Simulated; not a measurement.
KF (rock salt, space group No. 225) at seven volumes, HSE06 (plane waves, PAW), scaled uniformly. One row is withheld.

```tsv
V (Å³/atom)	P (GPa)	gap on the k-mesh (eV)
17.606	3.78	8.66
18.186	2.30	8.46
18.766	1.05	8.27
19.347	0.02	8.10
19.927	?	?
20.508	-1.59	7.78
21.088	-2.20	7.64
```

**Question.** Fit the shown pressures and predict the withheld one.

**Answer.** P = (3/2)B₀(x^(7/2) − x^(5/2))[1 + (3/4)(B′ − 4)(x − 1)] with x = (V₀/V)^(2/3). Least squares on the six rows gives V₀ = 19.356 Å³/atom, B₀ = 31.6 GPa, B′ = 4.88. At V = 19.927, x = 0.9808 and P = -0.86 GPa. The run itself gave -0.86 GPa.

**Question.** Do the same for the gap.

**Answer.** A parabola in y = ln(V/V₀) gives E_g = 8.09 + (-5.6)y + (4)y² eV; at y = 0.0291 that is 7.93 eV. The run gave 7.94 eV.

Space group Fm-3m (rock salt). Symmetry was held in the HSE06 relaxation.

Potentials: the later of the program's two PAW sets.
